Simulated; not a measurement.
CF4 on a (111) slab of HfO2 (Fm-3m (No. 225)), 9 planes, outer planes O (top) and O (bottom), 1 a cell of 44.6 Å², relaxed and still whole (its atoms last):

```
CELL_PARAMETERS angstrom
7.17414 0.00000 0.00000
-3.58707 6.21299 0.00000
0.00000 0.00000 27.57518
ATOMIC_POSITIONS crystal
O 0.50000 0.50000 0.29012
O 0.50000 0.00000 0.29012
O 0.00000 0.50000 0.29012
O 0.00000 0.00000 0.29012
Hf 0.33333 0.16667 0.31667
Hf 0.33333 0.66667 0.31667
Hf 0.83333 0.16667 0.31667
Hf 0.83333 0.66667 0.31667
O 0.66667 0.33333 0.34322
O 0.66667 0.83333 0.34322
O 0.16667 0.33333 0.34322
O 0.16667 0.83333 0.34322
O 0.83333 0.66667 0.39633
O 0.83333 0.16667 0.39633
O 0.33333 0.66667 0.39633
O 0.33333 0.16667 0.39633
Hf 0.66657 0.33339 0.42260
Hf 0.66665 0.83321 0.42256
Hf 0.16679 0.33335 0.42262
Hf 0.16668 0.83335 0.42271
O 0.00025 0.50074 0.44944
O 0.00091 0.99981 0.44958
O 0.49979 0.49950 0.44984
O 0.49910 0.99998 0.44954
O 0.16638 0.83231 0.50129
O 0.16447 0.33304 0.50079
O 0.66750 0.83505 0.50046
O 0.66843 0.33291 0.50083
Hf 0.99937 0.49915 0.52738
Hf 0.99945 0.00001 0.52750
Hf 0.50003 0.50044 0.52778
Hf 0.50110 0.00037 0.52742
O 0.33579 0.66630 0.55623
O 0.33407 0.16864 0.55607
O 0.83119 0.66664 0.55632
O 0.83259 0.16521 0.55674
F 0.36385 0.64126 0.67350
C 0.19062 0.66439 0.67341
F 0.03170 0.50231 0.64851
F 0.12540 0.66066 0.71898
F 0.23873 0.85189 0.65282
```

Computed with DFT PBE+D3(BJ), scalar-relativistic, plane waves, PAW. Settings: cutoff 420 eV, Γ-centred mesh 3×3×1 on the computed 41-atom cell, Gaussian smearing of 0.05 eV; no spin polarisation. The cell repeats along c with a dipole correction in the vacuum.

It binds with 0.18 eV a molecule against the clean slab and the free molecule (no zero-point or thermal terms); its shortest contact is F–O 3.17 Å. Take first-order desorption with no barrier to adsorption, no reaction on the face and an assumed prefactor of 10^13 s⁻¹.

Q: How long does a molecule stay at 573 K?

A: τ = ν⁻¹·exp(E/k_BT) with k_BT = 0.0494 eV: E/k_BT = 3.6, so τ ≈ 4×10^-12 s. At about one hit a site a second (10⁻⁶ mbar) the coverage is near τ × 1 s⁻¹, so a layer needs more than atmospheric pressure.

Q: Where does its peak lie in a desorption experiment heated at 1 K/s?

A: The peak obeys E/(k_B·T_p²) = (ν/β)·exp(−E/k_BT_p). Solving gives T_p ≈ 68 K (E/k_BT_p = 30.7). An error of 0.1 eV in E moves it by about 38 K, and larger molecules have larger prefactors, which lowers it.

Q: Is this physisorption or chemisorption?

A: The tightest contact, F–Hf 3.35 Å, is 1.44 times the sum of covalent radii, and deformation and lateral interaction add up to 0.00 eV; under 0.01 e cross the plane between them. This is physisorption.

The reference crystal is the fluorite-type form of HfO2, which isn't its usual structure.

Wall time of the runs, where recorded: PBE+D3(BJ) cell relaxation (3 atoms), 2.6 s on 4 threads; PBE+D3(BJ) single point (3 runs, 5 to 41 atoms), 1.4 to 20 s each on 8 threads; PBE+D3(BJ) relaxation (4 runs, 5 to 41 atoms), 12 s to 8.7 min each on 4 to 8 threads. They ran on various AMD EPYC, Arm Neoverse and Intel Xeon processors. Launch command of the longest: `dft run input.yaml --threads 8 --pin off --max-ram 20480MiB --backend cpu --events-out ev --progress --plain --runs-dir out`. The times give a sense of scale, and aren't a controlled comparison. The hosts were shared with other jobs. The program was a development build.
